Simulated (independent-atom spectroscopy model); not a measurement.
Model calculation of the specular X-ray reflectivity by Parratt recursion with Névot-Croce roughness and Henke factors; no beam divergence or background; θ is the grazing angle of incidence, not 2θ. Photon energy 6930.3 eV (λ = 1.7890 Å).

Q: A film of TiO₂ lies on GaN (density 6.15 g/cm³, roughness 0.32 nm). What thickness, density and surface roughness give this curve?

```tsv
θ (°)	log₁₀ R
0.1	-0.02
0.15	-0.03
0.2	-0.04
0.25	-0.06
0.3	-0.10
0.35	-0.25
0.4	-1.06
0.45	-1.05
0.5	-1.38
0.55	-1.98
0.6	-2.70
0.65	-2.44
0.7	-2.24
0.75	-2.29
0.8	-2.53
0.85	-2.98
0.9	-3.53
0.95	-3.33
1	-3.07
1.05	-3.03
1.1	-3.17
1.15	-3.50
1.2	-4.06
1.25	-4.21
1.3	-3.82
1.35	-3.65
1.4	-3.67
1.45	-3.88
1.5	-4.32
1.55	-4.97
1.6	-4.65
1.65	-4.28
1.7	-4.17
1.75	-4.26
1.8	-4.54
1.85	-5.13
1.9	-5.72
1.95	-5.03
2	-4.73
2.05	-4.67
2.1	-4.81
2.15	-5.18
2.2	-6.05
2.25	-6.13
2.3	-5.40
2.35	-5.16
2.4	-5.16
2.45	-5.36
2.5	-5.83
2.55	-7.32
```

A: The curve was made with thickness 15.1 nm, density 4.1 g/cm³ and roughness 0.54 nm. In a fit the fringe spacing fixes the thickness, the fringe contrast the density (the film is lighter than the substrate, whose critical angle can dominate), and the decay at high angle the roughness. Three successive clear minima on this grid, from 1.55° to 2.25°, give λ/(2Δsin θ) ≈ 15 nm without a refraction correction.
